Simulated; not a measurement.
Ba$_{2}$CaTeO$_{6}$ in space group Fm-3m (No. 225; Ba on 8c, Ca on 4a, Te on 4b, O on 24e) at seven volumes, the unnamed program at the r²SCAN level (PAW), the cubic cell held fixed at each and only the atoms relaxed. One row is withheld.

```csv
V (Å³/atom),P (GPa),gap on the k-mesh (eV)
13.530,13.92,5.09
13.976,8.45,4.76
14.422,3.86,4.45
14.868,0.00,4.17
15.314,?,?
15.760,-5.95,3.68
16.206,-8.22,3.47
```

### Question
Fit the shown pressures and predict the withheld one.

### Answer
P = (3/2)B₀(x^(7/2) − x^(5/2))[1 + (3/4)(B′ − 4)(x − 1)] with x = (V₀/V)^(2/3). Least squares on the six rows gives V₀ = 14.869 Å³/atom, B₀ = 117 GPa, B′ = 4.82. At V = 15.314, x = 0.9805 and P = -3.21 GPa. The run itself gave -3.23 GPa.

### Question
Do the same for the gap.

### Answer
A parabola in y = ln(V/V₀) gives E_g = 4.17 + (-8.9)y + (9)y² eV; at y = 0.0295 that is 3.91 eV. The run gave 3.92 eV.

The workflow started from a Materials Project entry (that database holds measured and hypothetical structures alike); the Crystallography Open Database files this formula in space group No. 225, but the cells were not matched. Its standing as an ambient phase is unchecked. Symmetry was held in the r²SCAN relaxation; whether a distortion lowers the energy is not shown. Scalar-relativistic: spin–orbit coupling is off unless named, which matters more the heavier the elements.

Potentials: the later of the program's two PAW sets.
